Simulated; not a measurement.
AlC2N:
```
AlC2N
1.0
    1.48895     0.85965     4.79464
   -1.48895     0.85965     4.79464
    0.00000    -1.71929     4.79464
Al N C
1 1 2
Cartesian
  0.00000   0.00000   0.03264
  0.00000   0.00000  12.50236
  0.00000   0.00000   6.99789
  0.00000   0.00000   5.63851
```

Relaxed with PBE. Special points in fractions of this cell's reciprocal vectors: Γ (0.000, 0.000, 0.000); T (0.500, 0.500, 0.500); H2 (0.812, 0.188, 0.500); H0 (0.500, -0.188, 0.188); L (0.500, 0.000, 0.000); S0 (0.344, -0.344, 0.000); S2 (0.656, 0.000, 0.344); F (0.500, 0.000, 0.500).

Q: List the band energies nearest the Fermi level at these points for PBE (plane waves, PAW).

A: In eV from the Fermi level; about four levels below and three above (degenerate sets whole), none deeper than 8.9 eV; points with the same levels are listed once.

| k | below | above |
|---|---|---|
| Γ | -2.75 -0.76 -0.04 -0.04 | 4.06 4.06 5.97 |
| T | -3.53 -3.53 -0.26 -0.26 -0.16 | 4.53 4.53 5.03 |
| H2 | -6.07 -5.16 -3.30 -2.63 | 2.79 3.57 4.26 |
| L | -6.14 -5.19 -4.58 -0.99 | 1.47 4.55 5.57 |
| S0 | -6.21 -5.06 -3.51 -2.63 | 2.78 3.96 4.18 |
| F | -5.31 -4.73 -2.51 -0.42 | 0.58 2.06 4.84 |

Space group R3m. The start of the workflow was typed in or built on a structure type; neither database checked (COD, Materials Project) lists it. The crystal is hypothetical. The cell was relaxed with PBE under the symmetry of its start; its stability against distortions is not shown here. Its formation energy is positive at this level, so it is unstable against separation into the elements and is at best metastable.

Potentials: the earlier of the program's two PAW sets.
